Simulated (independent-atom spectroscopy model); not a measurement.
Computed as the mass-weighted sum of elemental attenuation coefficients from the Elam tables.

Question: What fraction of a narrow beam of 50 keV photons passes 0.16 mm of Ce₂ThO₆ (density 8.126 g/cm³)?

Answer: The formula mass is 608.3 g/mol (xraylib weights).

| element | atoms | mass fraction | μ/ρ (cm²/g) | product |
| --- | --- | --- | --- | --- |
| Ce | 2 | 0.4608 | 15.20 | 7.005 |
| Th | 1 | 0.3814 | 10.52 | 4.012 |
| O | 6 | 0.1578 | 0.2133 | 0.03366 |

The sum is μ/ρ = 11.05 cm²/g, so μ = 89.80 cm⁻¹ and the transmission is exp(−μt) = 0.238.
